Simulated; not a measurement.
Input file for the program:

Input:
```yaml
crystal:
  lattice:
    - [5.5015909068, 0.0, 0.0]
    - [0.0, 6.6245558095, 0.0]
    - [0.0, 0.0, 5.1769323848]
  atoms:
    - { symbol: Mg, position: [0.5845480964, 0.8767208952, 0.9998146466] }
    - { symbol: Mg, position: [0.4154519036, 0.1232791048, 0.4998146466] }
    - { symbol: Mg, position: [0.9154519036, 0.3767208952, 0.4998146466] }
    - { symbol: Mg, position: [0.0845480964, 0.6232791048, 0.9998146466] }
    - { symbol: Ge, position: [0.0735606919, 0.1258720539, 0.0073254409] }
    - { symbol: Ge, position: [0.9264393081, 0.8741279461, 0.5073254409] }
    - { symbol: Ge, position: [0.4264393081, 0.6258720539, 0.5073254409] }
    - { symbol: Ge, position: [0.5735606919, 0.3741279461, 0.0073254409] }
    - { symbol: N, position: [0.6001665678, 0.8562727224, 0.4055222957] }
    - { symbol: N, position: [0.3998334322, 0.1437272776, 0.9055222957] }
    - { symbol: N, position: [0.8998334322, 0.3562727224, 0.9055222957] }
    - { symbol: N, position: [0.1001665678, 0.6437272776, 0.4055222957] }
    - { symbol: N, position: [0.5596899161, 0.3931725046, 0.3673376167] }
    - { symbol: N, position: [0.4403100839, 0.6068274954, 0.8673376167] }
    - { symbol: N, position: [0.9403100839, 0.8931725046, 0.8673376167] }
    - { symbol: N, position: [0.0596899161, 0.1068274954, 0.3673376167] }
kpoints:
  mp_grid: { grid: [5, 4, 6] }
hamiltonian:
  xc: pbesol
  pseudopotentials: { kind: paw }
scf:
  occupations: { method: fixed }
elastic: { mode: relaxed_ion, stencil: two_point, amplitude: 0.005, f_tol: 0.0005 }
output: { polarization: {} }
```

Output (shortened):

```
Pseudopotential: Mg, paw, valence charge 10
Pseudopotential: Ge, paw, valence charge 14
Pseudopotential: N, paw, valence charge 5
Functional definition: PBEsol
Crystal: 16 atoms, lattice volume = 188.676 Å³
Basis set: ecut = 420 eV, 3705 PW (Γ), exchange–correlation on 80×90×72 points (8 copies of the dense FFT grid, shifted against one another)
Bands: 84, of which v1, the nominal top of the filled ones, is band 68 counted from 1 (67 counted from 0)
Symmetry: 4 space group operations
Space group: Pna21 (ITA 33), of the structure as read, at distance tolerance 5.7e-5 Å
k-points: 36 of 120 (time reversal used)
SCF 1 converged in 12 iterations: F = -27700.738099 eV  dr2 = 6.33e-14
relax step   1: F+E_penalty+E_count = -27700.73809929 eV  Δ(F+E_penalty+E_count) = +0.000e0 eV  max|allowed force component| = 7.222e-4 eV/Å  Δτ_max = 0.0000 Å  (12 SCF iters, accepted)
Crystal: 16 atoms, lattice volume = 188.676 Å³
SCF 2 converged in 9 iterations: F = -27700.738099 eV  dr2 = 4.01e-14
relax step   2: F+E_penalty+E_count = -27700.73809938 eV  Δ(F+E_penalty+E_count) = -8.844e-8 eV  max|allowed force component| = 4.596e-4 eV/Å  Δτ_max = 0.0000 Å  (9 SCF iters, accepted)
Crystal: 16 atoms, lattice volume = 188.676 Å³
SCF 3 converged in 10 iterations: F = -27700.738099 eV  dr2 = 3.71e-15
Crystal: 16 atoms, lattice volume = 187.733 Å³
Basis set: ecut = 420 eV, 3693 PW (Γ), exchange–correlation on 80×90×72 points (8 copies of the dense FFT grid, shifted against one another)
SCF 4 converged in 13 iterations: F = -27700.732924 eV  dr2 = 4.47e-14
relax step   1: F+E_penalty+E_count = -27700.73292386 eV  Δ(F+E_penalty+E_count) = +0.000e0 eV  max|allowed force component| = 8.340e-2 eV/Å  Δτ_max = 0.0000 Å  (13 SCF iters, accepted)
Crystal: 16 atoms, lattice volume = 187.733 Å³
SCF 5 converged in 11 iterations: F = -27700.733753 eV  dr2 = 6.24e-15
relax step   2: F+E_penalty+E_count = -27700.73375345 eV  Δ(F+E_penalty+E_count) = -8.296e-4 eV  max|allowed force component| = 4.495e-2 eV/Å  Δτ_max = 0.0033 Å  (11 SCF iters, accepted)
Crystal: 16 atoms, lattice volume = 187.733 Å³
SCF 6 converged in 10 iterations: F = -27700.734261 eV  dr2 = 7.12e-14
relax step   3: F+E_penalty+E_count = -27700.73426133 eV  Δ(F+E_penalty+E_count) = -5.079e-4 eV  max|allowed force component| = 6.263e-3 eV/Å  Δτ_max = 0.0021 Å  (10 SCF iters, accepted)
Crystal: 16 atoms, lattice volume = 187.733 Å³
SCF 7 converged in 10 iterations: F = -27700.734240 eV  dr2 = 8.31e-14
relax step   4: F+E_penalty+E_count = -27700.73423981 eV  Δ(F+E_penalty+E_count) = +2.152e-5 eV  max|allowed force component| = 5.543e-3 eV/Å  Δτ_max = 0.0015 Å  (10 SCF iters, rejected (line search))
Crystal: 16 atoms, lattice volume = 187.733 Å³
SCF 8 converged in 10 iterations: F = -27700.734272 eV  dr2 = 4.46e-14
relax step   5: F+E_penalty+E_count = -27700.73427200 eV  Δ(F+E_penalty+E_count) = -1.067e-5 eV  max|allowed force component| = 1.532e-4 eV/Å  Δτ_max = 0.0005 Å  (10 SCF iters, accepted)
Crystal: 16 atoms, lattice volume = 187.733 Å³
SCF 9 converged in 10 iterations: F = -27700.734272 eV  dr2 = 3.67e-15
Crystal: 16 atoms, lattice volume = 189.620 Å³
Basis set: ecut = 420 eV, 3729 PW (Γ), exchange–correlation on 80×90×72 points (8 copies of the dense FFT grid, shifted against one another)
SCF 10 converged in 13 iterations: F = -27700.733039 eV  dr2 = 4.65e-14
relax step   1: F+E_penalty+E_count = -27700.73303898 eV  Δ(F+E_penalty+E_count) = +0.000e0 eV  max|allowed force component| = 7.668e-2 eV/Å  Δτ_max = 0.0000 Å  (13 SCF iters, accepted)
Crystal: 16 atoms, lattice volume = 189.620 Å³
[...]
  E_paw        = -10035.693378  (= ΣΔE_a)
  E_vpaw       = -1536.040237  (= ΣTr[D̂ρ^β])
  E_aug_tail   = 0.001821  (compensation charges beyond the density's cutoff)
  E_ewald      = -10999.469624
  E_core_change = 4.131985  (= ΣΔE_core)
  E_smearing   =  0.000000  (= −TS)
  E_closure    =  0.000000  (closes the sum)
  Σ components = -27700.738099   (vs F -27700.738099, Δ=0.00e0)
--- Forces (eV/Å), atoms counted from 1 ---
  atom   1  Mg    -0.00020520    -0.00007729     0.00011026
  atom   2  Mg     0.00020520     0.00007729     0.00011026
  atom   3  Mg     0.00020520    -0.00007729     0.00011026
  atom   4  Mg    -0.00020520     0.00007729     0.00011026
  atom   5  Ge    -0.00045959     0.00008257     0.00015084
  atom   6  Ge     0.00045959    -0.00008257     0.00015084
  atom   7  Ge     0.00045959     0.00008257     0.00015084
  atom   8  Ge    -0.00045959    -0.00008257     0.00015084
  atom   9  N     -0.00044218    -0.00017053    -0.00008992
  atom  10  N      0.00044218     0.00017053    -0.00008992
  atom  11  N      0.00044218    -0.00017053    -0.00008992
  atom  12  N     -0.00044218     0.00017053    -0.00008992
  atom  13  N     -0.00020321    -0.00004001    -0.00016982
  atom  14  N      0.00020321     0.00004001    -0.00016982
  atom  15  N      0.00020321    -0.00004001    -0.00016982
  atom  16  N     -0.00020321     0.00004001    -0.00016982
  max |Σ_I F_I| component: 5.44e-6 eV/Å
--- Stress (GPa, compression-positive) ---
        0.000820       0.000000       0.000000
        0.000000      -0.000949       0.000000
        0.000000       0.000000       0.000779
  P = ⅓ Tr σ = 0.0002 GPa (0.002 kbar)
--- Band table (eV; the first three rows and the last of 36) ---
  k-point 0: bands = ["-64.4208", "-64.4198", "-64.4197", "-64.4188", "-31.3946", "-31.3918", "-31.3885", "-31.3804", "-31.3799", "-31.3744", "-31.3692", "-31.3686", "-31.3583", "-31.3547", "-31.3534", "-31.3498", "-15.2937", "-15.2927", "-15.2816", …
  k-point 1: bands = ["-64.4207", "-64.4198", "-64.4198", "-64.4188", "-31.3944", "-31.3919", "-31.3880", "-31.3809", "-31.3794", "-31.3743", "-31.3704", "-31.3695", "-31.3575", "-31.3540", "-31.3535", "-31.3499", "-15.2917", "-15.2904", "-15.2821", …
  k-point 2: bands = ["-64.4205", "-64.4200", "-64.4196", "-64.4190", "-31.3939", "-31.3925", "-31.3867", "-31.3825", "-31.3780", "-31.3737", "-31.3729", "-31.3712", "-31.3559", "-31.3539", "-31.3525", "-31.3503", "-15.2893", "-15.2836", "-15.2815", …
  k-point 35: bands = ["-64.4199", "-64.4199", "-64.4196", "-64.4196", "-31.3900", "-31.3900", "-31.3868", "-31.3868", "-31.3765", "-31.3765", "-31.3741", "-31.3741", "-31.3528", "-31.3528", "-31.3516", "-31.3516", "-15.2874", "-15.2874", "-15.2794", …
--- Elastic constants: 6 strain directions × 2 members + reference (group order 4) ---
  dense FFT box of the reference and of every strained cell: 40×45×36
  strains applied: 11, 22, 33, 23, 13, 12; error gains …
  reference relaxed by the batch: 2 steps …
  largest displacement 2.9e-5 Å; the constants are those of the deck's cell at these positions:
  atoms:
    - { symbol: Mg, position: [0.5845457574922651, 0.876721636028247, 0.9998124027018728] }
    - { symbol: Mg, position: [0.41545424250773505, 0.12327836397175301, 0.49981240270187266] }
    - { symbol: Mg, position: [0.915454242507735, 0.3767216360282471, 0.49981240270187266] }
    - { symbol: Mg, position: [0.084545757492265, 0.6232783639717531, 0.9998124027018728] }
    - { symbol: Ge, position: [0.07355774506651404, 0.12587456112375262, 0.007328918591970361] }
    - { symbol: Ge, position: [0.926442254933486, 0.8741254388762475, 0.5073289185919704] }
    - { symbol: Ge, position: [0.4264422549334861, 0.6258745611237527, 0.5073289185919704] }
    - { symbol: Ge, position: [0.5735577450665141, 0.3741254388762474, 0.007328918591970361] }
    - { symbol: N, position: [0.6001686698989681, 0.8562720928471612, 0.4055185095968604] }
    - { symbol: N, position: [0.39983133010103195, 0.1437279071528389, 0.9055185095968604] }
    - { symbol: N, position: [0.8998313301010319, 0.35627209284716116, 0.9055185095968604] }
    - { symbol: N, position: [0.10016866989896815, 0.6437279071528389, 0.4055185095968604] }
    - { symbol: N, position: [0.5596878495635034, 0.3931740052099427, 0.3673401690092966] }
    - { symbol: N, position: [0.44031215043649663, 0.6068259947900574, 0.8673401690092968] }
    - { symbol: N, position: [0.9403121504364967, 0.8931740052099427, 0.8673401690092968] }
    - { symbol: N, position: [0.05968784956350339, 0.10682599479005728, 0.3673401690092966] }
  C = ∂σ_k/∂η_j (tension-positive GPa; Voigt order 11 22 33 23 13 12):
       264.941    124.348     75.936      0.000      0.000      0.000
       124.361    259.802     98.669      0.000      0.000      0.000
        75.938     98.657    270.572      0.000      0.000      0.000
         0.000      0.000      0.000     91.576      0.000      0.000
         0.000      0.000      0.000      0.000     70.296      0.000
         0.000      0.000      0.000      0.000      0.000     98.110
  reference stress σ⁰ (GPa):     -0.001      0.001     -0.001      0.000      0.000      0.000
  moduli (Voigt/Reuss/Hill, GPa): K = 154.80/154.32/154.56   G = 85.09/82.73/83.91   E = 213.15   ν = 0.270
  mechanically stable: yes (min eigenvalue of sym C = 70.30 GPa)
  e, the proper piezoelectric tensor (elastic.mode: relaxed_ion; C/m²; rows x y z; Voigt order 11 22 33 23 13 12):
       0.00000    0.00000    0.00000    0.00000   -0.43601    0.00000
       0.00000    0.00000    0.00000   -0.32305    0.00000    0.00000
      -0.50911   -0.66987    1.28015    0.00000    0.00000    0.00000
  ±, each entry's uncertainty from the finite density of the strings (C/m²), an estimate: the size of the correction for it that the entry includes:
       0.00000    0.00000    0.00000    0.00000    0.00208    0.00000
       0.00000    0.00000    0.00000    0.00229    0.00000    0.00000
       0.00201    0.00188    0.00269    0.00000    0.00000    0.00000
  strain η (Voigt 11):  stress-route row diagonal C_11 = 264.94 GPa, energy-path curvature d²(F+E_count+ΔE)/dδ²/Ω₀ = 264.70 GPa
         δ    σ_11 (GPa)             F (eV)   n_scf  n_hpsi   n_pw
    -5.000e-3      -1.3316      -27700.7342720      10   50476   3693   relax 5 steps, max|allowed force component| 1.53e-4 eV/Å
     5.000e-3       1.3178      -27700.7342608      10   52563   3729   relax 5 steps, max|allowed force component| 2.92e-4 eV/Å
  strain η (Voigt 22):  stress-route row diagonal C_22 = 259.80 GPa, energy-path curvature d²(F+E_count+ΔE)/dδ²/Ω₀ = 259.78 GPa
         δ    σ_22 (GPa)             F (eV)   n_scf  n_hpsi   n_pw
    -5.000e-3      -1.3132      -27700.7342465      10   50625   3714   relax 5 steps, max|allowed force component| 4.89e-5 eV/Å
     5.000e-3       1.2848      -27700.7342684      10   52693   3734   relax 5 steps, max|allowed force component| 5.26e-5 eV/Å
  strain η (Voigt 33):  stress-route row diagonal C_33 = 270.57 GPa, energy-path curvature d²(F+E_count+ΔE)/dδ²/Ω₀ = 270.50 GPa
         δ    σ_33 (GPa)             F (eV)   n_scf  n_hpsi   n_pw
    -5.000e-3      -1.3570      -27700.7341629      10   52927   3706   relax 5 steps, max|allowed force component| 4.45e-5 eV/Å
     5.000e-3       1.3487      -27700.7342528      10   52422   3726   relax 5 steps, max|allowed force component| 8.66e-5 eV/Å
  strain η (Voigt 23):  stress-route row diagonal C_44 = 91.58 GPa, energy-path curvature d²(F+E_count+ΔE)/dδ²/Ω₀ = 91.61 GPa
         δ    σ_23 (GPa)             F (eV)   n_scf  n_hpsi   n_pw
    -5.000e-3      -0.4579      -27700.7367944      10   59824   3722   relax 4 steps, max|allowed force component| 3.53e-4 eV/Å
     5.000e-3       0.4579      -27700.7367944      10   59430   3722   relax 4 steps, max|allowed force component| 3.53e-4 eV/Å
  strain η (Voigt 13):  stress-route row diagonal C_55 = 70.30 GPa, energy-path curvature d²(F+E_count+ΔE)/dδ²/Ω₀ = 70.36 GPa
         δ    σ_13 (GPa)             F (eV)   n_scf  n_hpsi   n_pw
    -5.000e-3      -0.3515      -27700.7371665      10   68652   3714   relax 4 steps, max|allowed force component| 1.16e-4 eV/Å
     5.000e-3       0.3515      -27700.7371665      10   69123   3714   relax 4 steps, max|allowed force component| 1.16e-4 eV/Å
  strain η (Voigt 12):  stress-route row diagonal C_66 = 98.11 GPa, energy-path curvature d²(F+E_count+ΔE)/dδ²/Ω₀ = 98.16 GPa
         δ    σ_12 (GPa)             F (eV)   n_scf  n_hpsi   n_pw
    -5.000e-3      -0.4905      -27700.7367340      10   61760   3718   relax 5 steps, max|allowed force component| 1.33e-4 eV/Å
     5.000e-3       0.4905      -27700.7367340      10   61663   3718   relax 5 steps, max|allowed force component| 1.33e-4 eV/Å
--- Formal polarisation (Berry phase): one branch of a lattice of values; only differences between neighbouring runs are physical ---
  axis  mesh            electronic          ionic      p = total  spread (rad)  least overlap  resolved gap  δp at fixed H ≤   (phases in cycles; p mod 1 …
  b1    5×4×6           0.00000000    68.00000000    68.00000000      0.000000         0.9136        2.7367           9.7e-6
  b2    5×4×6           0.00000000    68.00000000    68.00000000      0.000000         0.9195        2.7367           8.9e-6
  b3    5×4×6           0.97073201    69.86008912    70.83082113      0.036057         0.9260        2.7367           9.8e-6
  quantum along a1:   0.02915887 e/Å² =    46.717666 µC/cm²
  quantum along a2:   0.03511068 e/Å² =    56.253508 µC/cm²
  quantum along a3:   0.02743816 e/Å² =    43.960775 µC/cm²
  P = (  1.98280341,   2.38752609,   1.94346722) e/Å² = ( 3176.801290,  3825.238517,  3113.777768) µC/cm²  (mod the quanta)
```

Cost: roughly 70 core-minutes on shared cores.

Space group Pna2_1. Symmetry was held in the PBEsol relaxation. Scalar-relativistic: spin–orbit coupling is off unless named, which matters more the heavier the elements.

Potentials: the later of the program's two PAW sets.

The program is a plane-wave DFT code.
